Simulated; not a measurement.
TaF3 (ReO3 type, Pm-3m) at seven volumes, plane-wave PAW PBE, scaled uniformly. One row is withheld.

```
V (Å³/atom)  P (GPa)
-----------  -------
15.957         12.27
16.483          7.49
17.009          3.43
17.535          0.00
18.061             ?
18.587         -5.36
19.114         -7.44
```

Question: Fit the shown pressures and predict the withheld one.

Answer: P = (3/2)B₀(x^(7/2) − x^(5/2))[1 + (3/4)(B′ − 4)(x − 1)] with x = (V₀/V)^(2/3). Least squares on the six rows gives V₀ = 17.536 Å³/atom, B₀ = 105 GPa, B′ = 4.54. At V = 18.061, x = 0.9805 and P = -2.90 GPa. The run itself gave -2.90 GPa.

The workflow started from an entry of the Crystallography Open Database (COD). Whether it is the stable phase at ambient conditions was not checked. The PBE relaxation kept the symmetry of its start; its stability against distortions is not shown here. No spin polarisation was allowed. The volume moved by 18 % from the start of the relaxation. Spin–orbit coupling is left out wherever it is not named.

Potentials: the later of the program's two PAW sets.
